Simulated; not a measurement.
TiPbO3:
```yaml
crystal:
  lattice:
    - [3.84271, 0.00000, 0.00000]
    - [0.00000, 3.84271, 0.00000]
    - [0.00000, 0.00000, 4.48549]
  atoms:
    - { symbol: Ti, position: [0.50000, 0.50000, 0.59188] }
    - { symbol: Pb, position: [0.00000, 0.00000, 0.14038] }
    - { symbol: O, position: [0.00000, 0.50000, 0.48894] }
    - { symbol: O, position: [0.50000, 0.00000, 0.48894] }
    - { symbol: O, position: [0.50000, 0.50000, 0.98006] }
```

r²SCAN (plane waves, PAW) gives a gap of 2.16 eV without spin–orbit coupling, maximum at X, minimum at Z.

Question: What happens when spin–orbit coupling is switched on?

Answer: The gap drops by 0.02 eV, to 2.14 eV; maximum on the Γ–X line, 98 % of the way from Γ, minimum at Z.

Space group P4mm. Its axis ratio c/a = 1.17 departs by over 6 % from that of the usual cell of this phase: another minimum, or an error of the functional. Symmetry was held in the r²SCAN relaxation; phonons on a q-mesh show no instability. The run is not spin-polarised.

Potentials: the earlier of the program's two PAW sets.
